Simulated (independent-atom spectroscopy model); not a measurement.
# Microprobe k-ratios of Eu₂N

Material: Eu₂N, density 7.291 g/cm³ (from a DFT-relaxed cell). k-ratios are calculated against notional pure-element standards by Monte Carlo with 8000 tracks; absorption is included, secondary fluorescence is not, and H to Be give no line. Absorption of lines under 1 keV comes from tables that are poor there, so their k-ratios are uncertain by tens of per cent; lines near an edge of the matrix are ill-defined too.

Beam 25 keV at normal incidence, take-off angle 40°.

| line | mass share (%) | k-ratio | k / mass fraction | escaping fraction | mean depth (nm) |
| --- | --- | --- | --- | --- | --- |
| Eu Lα | 95.6 | 0.943 | 0.99 | 0.89 | 480 |
| N Kα | 4.4 | 0.0161 | 0.37 | 0.08 | 610 |

Run: 1.3 s of CPU time on 1 thread of Intel(R) Xeon(R) Processor @ 2.60GHz (shared host), peak memory 0.87 GiB. The time includes the standards where they had not yet been cached.
